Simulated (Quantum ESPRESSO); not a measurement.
Field gradients of Rb$_{2}$NaAlF$_{6}$ from the PAW reconstruction of the field gradient on a scalar-relativistic PBE ground state (a modified build of Quantum ESPRESSO, JTH datasets). The input of pw.x:

```
&CONTROL
  calculation = 'scf'
  prefix = 'x'
  pseudo_dir = './pseudo'
  outdir = './out'
  tprnfor = .true.
/
&SYSTEM
  ibrav = 0
  nat = 10
  ntyp = 4
  ecutwfc = 60
  ecutrho = 240
  occupations = 'fixed'
  nbnd = 40
/
&ELECTRONS
  conv_thr = 1e-11
/
ATOMIC_SPECIES
Rb 85.468 Rb.GGA_PBE-JTH.UPF
Na 22.990 Na.GGA_PBE-JTH.UPF
Al 26.982 Al.GGA_PBE-JTH.UPF
F 18.998 F.GGA_PBE-JTH.UPF
CELL_PARAMETERS angstrom
    0.000000000000     4.224640000000     4.224640000000
    4.224640000000     0.000000000000     4.224640000000
    4.224640000000     4.224640000000     0.000000000000
ATOMIC_POSITIONS crystal
Rb     0.750000000000     0.750000000000     0.750000000000
Rb     0.250000000000     0.250000000000     0.250000000000
Na     0.500000000000     0.500000000000     0.500000000000
Al     0.000000000000     0.000000000000    -0.000000000000
F      0.776365868808     0.223634131192     0.223634131192
F      0.223634131192     0.776365868808     0.776365868808
F      0.223634131192     0.776365868808     0.223634131192
F      0.776365868808     0.223634131192     0.776365868808
F      0.223634131192     0.223634131192     0.776365868808
F      0.776365868808     0.776365868808     0.223634131192
K_POINTS automatic
5 5 5 0 0 0
```
The cell was made here from a computed Materials Project entry: F5 and its equivalents moved by 0.04 Å along (1.00, 0.00, 0.00), space group kept. The parent is Rb2NaAlF6 in Fm-3m; whether this form has been observed was not checked. Stability against distortions was not tested.

Vzz is the sum of three terms, each taken along its main axis: the smooth valence density, the ions (nucleus and frozen core) with the augmentation charges of all other spheres, and the all-electron minus smooth density in the atom's own sphere. The split hangs on the datasets.  Cores are frozen. Against all-electron runs on small test molecules, this scheme's |Vzz| missed by −6 to +4 % (−29 % in KF) on F.

```csv
site,smooth valence density,ions and other spheres,own sphere,Vzz (a.u.)
"F (atoms 5, 6, 7, 8, 9, 10)",-0.049,0.180,(withheld),(withheld)
```

**Question.** Some entries are withheld; supply them.

**Answer.** 
- F (atoms 5, 6, 7, 8, 9, 10), own sphere: 0.639
- F (atoms 5, 6, 7, 8, 9, 10), Vzz (a.u.): 0.770
